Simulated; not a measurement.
# TlGeCl3 (R3m) under strain

A 5-atom cell of TlGeCl3 (R3m) from a materials database, relaxed with r2SCAN+rVV10. The symmetry is R3m (No. 160, trigonal); conventional cell a = 7.189 Å, c = 10.152 Å, 30.29 Å³ an atom. Tl is surrounded by 3 Cl at 3.20 Å; Ge is surrounded by 6 Cl at 2.37–3.02 Å; Cl is surrounded by 2 Ge at 2.37–3.02 Å and 1 Tl at 3.20 Å.

The axes x, y and z are those of this cell:
```xyz
5
Lattice="3.9650 -3.5935 -0.2213 3.9650 3.5935 -0.2213 -0.4156 0.0000 5.3386" Properties=species:S:1:pos:R:3 pbc="T T T"
Tl    6.9048    0.0000    5.3691
Ge    3.6143    0.0000    2.6009
Cl    2.0074    1.7423    2.4921
Cl    3.7280    0.0000    4.9712
Cl    2.0074   -1.7423    2.4921
```

Unstrained: The r2SCAN gap is direct at M₂: 1.810 eV. With HSE06 the gap is 2.202 eV and direct, at M₂. Meshes: r2SCAN 6×6×6, HSE06 4×4×4. Strains are changes of length per length. After each strain the atoms were relaxed again with r2SCAN+rVV10 within the symmetry that the strain leaves, so tilts or polar shifts that break it weren't tested; points keep the names that they have in the unstrained zone. Calculated for a static, non-magnetic cell.

Changes of the least gap in eV (an overlap counts as a negative gap):
```json
{"strain": "uniaxial -5.23 % along x", "volume change (%)": "-5.2", "space group": "Cm", "r2SCAN": "-0.269", "HSE06": "-0.267"}
{"strain": "uniaxial -2.92 % along y", "volume change (%)": "-2.9", "space group": "Cm", "r2SCAN": "-0.174", "HSE06": "-0.154"}
{"strain": "biaxial -3.57 % in x and y, z held", "volume change (%)": "-7.0", "space group": "Cm", "r2SCAN": "-0.460", "HSE06": "-0.457"}
```

Uniaxial -5.23 % along x, other directions held. HSE06: the gap goes from 2.202 to 1.935 eV (-0.267 eV); it turns from direct (M₂) to indirect (M₂ → (0.443, 0.443, -0.490)).

Uniaxial -2.92 % along y, other directions held. HSE06: the gap goes from 2.202 to 2.048 eV (-0.154 eV).

Biaxial -3.57 % in x and y, z held. HSE06: the gap goes from 2.202 to 1.745 eV (-0.457 eV); it turns from direct (M₂) to indirect (M₂ → (0.440, -0.440, -1/2)).

Spin-orbit coupling is left out; in compounds of Pb, Bi, Tl or Hg it can lower a gap by up to about 1 eV, split its edges or invert the bands.

Where an edge lies off the special points, it is a point of the mesh or the k point where a search put PBE's edge or least direct gap, reused for the other functionals, whose own edges may lie a little apart.

Coordinates of k points refer to the reciprocal vectors of the primitive cell of the runs.

The meshes of the hybrids are coarse, so their gaps aren't converged to the digits shown.

Wall-clock times with 5 atoms in the input: r2SCAN single point (4 runs), 17 to 19 s each; HSE06 single point (4 runs), 2 to 2.2 min each. They ran on 4 threads of Arm Neoverse V2. Launch command: `dft run input.yaml --threads 4 --pin off --max-ram 4608MiB --backend cpu --events-out ev --progress --plain --runs-dir out`. The times give a sense of scale, and aren't a controlled comparison. The hosts were shared with other jobs. The program was a development build.
